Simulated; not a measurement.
Unnamed-code input:

Unnamed-code input:
```yaml
crystal:
  lattice:
    - [1.5745756581, -5.5668466357, 0.0]
    - [1.5745756581, 5.5668466357, 0.0]
    - [0.0, 0.0, 4.9554328075]
  atoms:
    - { symbol: P, position: [0.0700857251, 0.9299142749, 0.3827674581] }
    - { symbol: P, position: [0.9299142749, 0.0700857251, 0.8827674581] }
    - { symbol: P, position: [0.7970342467, 0.2029657533, 0.2005631411] }
    - { symbol: P, position: [0.2029657533, 0.7970342467, 0.7005631411] }
    - { symbol: W, position: [0.4068510823, 0.5931489177, 0.4996694008] }
    - { symbol: W, position: [0.5931489177, 0.4068510823, 0.9996694008] }
kpoints:
  mp_grid: { grid: [13, 13, 8] }
  band_path:
    path:
      - [[0.0, 0.0, 0.0], [-0.5, 0.5, 0.0], [-0.270000855, 0.729999145, 0.0]]  # Γ-Y-C_0
      - [[0.270000855, 0.270000855, 0.0], [0.0, 0.0, 0.0], [0.0, 0.0, 0.5], [0.270000855, 0.270000855, 0.5]]  # Σ_0-Γ-Z-A_0
      - [[-0.270000855, 0.729999145, 0.5], [-0.5, 0.5, 0.5], [-0.5, 0.5, 0.0]]  # E_0-T-Y
      - [[0.0, 0.0, 0.0], [0.0, 0.5, 0.0], [0.0, 0.5, 0.5], [0.0, 0.0, 0.5], [-0.5, 0.5, 0.5]]  # Γ-S-R-Z-T
    npoints: 10
basis: { xc_grid: 2 }
hamiltonian:
  xc: pbesol
  pseudopotentials: { paw: { folder: ./paw }, kind: paw }
scf:
  n_extra_bands: 12
  convergence: { dr2_threshold: 0.0000000001 }
  occupations: { method: gaussian, width: 0.05 }
checkpoint: { write: metal.run }
output:
  forces: true
  stress: true
  eigenvalues: true
  cutoff_correction: 700 eV
  dos:
    e_range: [-15.0, 12.0]
    de: 0.05
    nscf_kmesh: { grid: [20, 20, 13] }
    projected: { site_lists: { cell: [P, W] } }
```

Output (shortened):

```
Pseudopotentials: kind: paw
Pseudopotential: P, paw, valence charge 5
Pseudopotential: W, paw, valence charge 14
Functional definition: PBEsol
Crystal: 6 atoms, lattice volume = 86.873 Å³
Basis set: ecut = 420 eV, 1723 PW (Γ), exchange–correlation on 80×80×72 points (8 copies of the dense FFT grid, shifted against one another)
Bands: 36, of which v1, the nominal top of the filled ones, is band 24 counted from 1 (23 counted from 0)
Symmetry: 4 space group operations
Space group: Cmc21 (ITA 36), of the structure as read, at distance tolerance 4.4e-5 Å
k-points: 245 of 1352 (time reversal used)
PAW frozen core: P, regenerated for the run's functional, and the local potential with it
PAW frozen core: W, regenerated for the run's functional, and the local potential with it
Initial density: superposition of atomic densities (chi_scale 0.1, normalization cell, long waves kept (reshape's long-wave potential 0.00 eV rms))
Initial wavefunctions: pseudopotential atomic-orbital guess
Eigensolver: davidson
Functional: x = pbesol(κ = 0.804, μ = 0.12345679012345678), c = pbesol(β = 0.046)
SCF iter   1: F=—  HF=-23478.807065 eV  |F-HF|=—  |Δ(HF+E_count)|=         —  Δρ=5.12e-2  dr2=1.71e0  ethr=3.10e-3  ⟨swp⟩=6.4  Hψ=44509  notcnv=0  defer=149
all-band conjugate gradients solve this SCF's bands
preconditioner: auto → Kerker (q_TF=auto, 2.471 Å⁻¹)
SCF iter   2: F=—  HF=-23478.453157 eV  |F-HF|=—  |Δ(HF+E_count)|=   3.54e-1  Δρ=3.10e-2  dr2=6.38e-1  ethr=3.10e-3  ⟨swp⟩=1.8  Hψ=11555  notcnv=0  defer=378
SCF iter   3: F=—  HF=-23478.248052 eV  |F-HF|=—  |Δ(HF+E_count)|=   2.05e-1  Δρ=2.88e-3  dr2=9.92e-3  ethr=1.33e-3  ⟨swp⟩=2.8  Hψ=14007  notcnv=0  defer=1339
SCF iter   4: F=—  HF=-23478.247307 eV  |F-HF|=—  |Δ(HF+E_count)|=   7.44e-4  Δρ=6.61e-4  dr2=7.35e-4  ethr=2.07e-5  ⟨swp⟩=2.4  Hψ=11345  notcnv=0  defer=1341
SCF iter   5: F=—  HF=-23478.247216 eV  |F-HF|=—  |Δ(HF+E_count)|=   9.11e-5  Δρ=1.74e-4  dr2=4.44e-5  ethr=1.53e-6  ⟨swp⟩=2.5  Hψ=11288  notcnv=0  defer=1341
SCF iter   6: F=—  HF=-23478.247216 eV  |F-HF|=—  |Δ(HF+E_count)|=   1.27e-7  Δρ=2.77e-5  dr2=1.02e-6  ethr=9.26e-8  ⟨swp⟩=2.3  Hψ=9947  notcnv=0  defer=1341
SCF iter   7: F=—  HF=-23478.247216 eV  |F-HF|=—  |Δ(HF+E_count)|=   8.77e-8  Δρ=5.44e-6  dr2=2.67e-8  ethr=2.12e-9  ⟨swp⟩=2.4  Hψ=12683  notcnv=0  defer=1341
SCF iter   8: F=—  HF=-23478.247216 eV  |F-HF|=—  |Δ(HF+E_count)|=  6.08e-10  Δρ=6.81e-7  dr2=6.44e-10  ethr=5.55e-11  ⟨swp⟩=2.3  Hψ=10967  notcnv=0  defer=1341
SCF iter   9: F=-23478.247216 eV  HF=-23478.247216 eV  |F-HF|=7.28e-12  |Δ(HF+E_count)|=  9.09e-11  Δρ=1.31e-7  dr2=2.04e-11  ethr=1.00e-12  ⟨swp⟩=11.0  Hψ=42134  notcnv=0
SCF 1 converged in 9 iterations: F = -23478.247216 eV  dr2 = 2.04e-11
NSCF: frozen V_eff on 114 k-points
NSCF: frozen V_eff on 777 k-points
SCF converged after 9 iterations
Free energy (F): -23478.247216 eV
Harris-Foulkes:  -23478.247216 eV  (|F-HF|=7.28e-12)
Internal energy: -23478.245481 eV  (E = F + TS)
E sigma→0 (E₀):  -23478.246349 eV
Entropy (-TS):   -0.001735 eV (-0.289 meV/atom)
Estimated correction to a cutoff of 700 eV: -0.004624 eV
Fermi energy:    15.522738 eV
--- Per-component energies (eV) ---
  E_band       = -196.260085
  E_kinetic    = 1135.037846
  E_local      = -1968.983091  (includes V_loc(G=0)·N_el)
  E_nonlocal   = 82.605265
  E_hartree    = 815.378199
  E_xc         = -828.003052
  E_vxc        = -716.545480  (∫ρ·V_xc dr)
  E_paw        = -19075.225253  (= ΣΔE_a)
  E_vpaw       = -359.131399  (= ΣTr[D̂ρ^β])
  E_aug_tail   = 0.000306  (compensation charges beyond the density's cutoff)
  E_ewald      = -3639.683801
  E_core_change = 0.628100  (= ΣΔE_core)
  E_smearing   = -0.001735  (= −TS)
  E_closure    = 0.000000  (closes the sum)
  Σ components = -23478.247216   (vs F -23478.247216, Δ=0.00e0)
  [band-id]    e_kinetic+e_local+e_nonlocal+2·e_hartree+e_vxc+e_vpaw+e_augmentation_tail = -196.260154   (vs E_band -196.260085, Δ=-6.90e-5)
--- Forces (eV/Å), atoms counted from 1 ---
  atom   1  P      0.00000000     0.00120566    -0.00108081
  atom   2  P      0.00000000    -0.00120566    -0.00108081
  atom   3  P      0.00000000     0.00116994     0.00125060
  atom   4  P      0.00000000    -0.00116994     0.00125060
  atom   5  W      0.00000000     0.00002556    -0.00016953
  atom   6  W      0.00000000    -0.00002556    -0.00016953
  max |Σ_I F_I| component: 5.28e-7 eV/Å
--- Stress (GPa, compression-positive) ---
        0.002067       0.000000       0.000000
        0.000000       0.003416       0.000000
        0.000000       0.000000       0.006775
  P = ⅓ Tr σ = 0.0041 GPa (0.041 kbar)
  The stress holds the Pulay correction. Without it, at fixed plane waves, as pw.x and ABINIT print it: P = -0.0352 GPa
  The stress includes an estimate of the error left by incomplete SCF convergence (largest component 0.0000 GPa).
--- Band table (eV; the first three rows and the last of 245) ---
  k-point 0: bands = ["-58.4763", "-58.4694", "-22.8039", "-22.7958", "-22.7850", "-22.7461", "-22.6795", "-22.6661", "0.1129", "2.9423", "5.0690", "5.8128", "7.9371", "8.8647", "10.0117", "10.6449", "11.3340", "12.8680", "12.9111", "12.9713", "13.3505", "13.9435", "14.2440", "14.6069", "15.7930", "16.8427", "16.8593", "17.5140", "18.3771", "19.6024", "20.0572", "20.8375", "21.0311", "21.3283", "21.6113", "22.9514"]
  k-point 1: bands = ["-58.4761", "-58.4697", "-22.8032", "-22.7951", "-22.7857", "-22.7497", "-22.6774", "-22.6656", "0.2095", "2.8923", "5.0919", "5.4700", "8.2421", "8.8939", "9.3478", "11.1901", "11.5476", "12.6035", "12.8086", "12.9819", "13.7168", "13.9725", "14.2163", "14.8081", "15.8762", "16.8516", "16.9291", "17.6835", "18.2834", "19.4404", "20.1054", "20.5542", "20.6788", "21.2844", "21.5133", "22.8112"]
  k-point 2: bands = ["-58.4753", "-58.4704", "-22.8011", "-22.7926", "-22.7877", "-22.7588", "-22.6729", "-22.6647", "0.4938", "2.6560", "5.0383", "5.1413", "8.0703", "8.5158", "9.7091", "11.6713", "11.9674", "12.3079", "12.5051", "13.1000", "14.0651", "14.2088", "14.3013", "15.1827", "16.0813", "16.8023", "17.1087", "18.0431", "18.1072", "19.2817", "20.0588", "20.1885", "20.2397", "20.9243", "21.1693", "21.9878"]
  k-point 244: bands = ["-58.4729", "-58.4729", "-22.7944", "-22.7944", "-22.7846", "-22.7846", "-22.6608", "-22.6608", "2.1157", "2.1157", "3.5509", "3.5509", "9.6664", "9.6664", "11.0366", "11.0366", "12.2912", "12.2912", "12.4479", "12.4479", "13.7131", "13.7131", "14.3592", "14.3592", "16.5093", "16.5093", "18.2998", "18.2998", "18.5835", "18.5835", "19.9929", "19.9929", "20.4680", "20.4680", "21.7341", "21.7341"]
  band table: 36 of 36 bands, residual norms ≤ 1.0e-3 eV
```

Cost: about 3 core-minutes (a rough figure) on shared cores.

Space group Cmc2_1. The first step of the workflow began from a Materials Project structure, measured or hypothetical; the Crystallography Open Database files this formula in space group No. 36, but the cells were not matched. Whether it is the stable phase at ambient conditions was not checked. The PBEsol relaxation kept the symmetry of its start; of distortions, only those at the zone centre were tested. No spin polarisation was allowed. Spin–orbit coupling is left out wherever it is not named.

Potentials: the earlier of the program's two PAW sets. The files were generated under PBE; for other functionals the program regenerates the frozen cores, and for LDA and PBEsol the local potential too.

The unnamed code is a plane-wave DFT program.
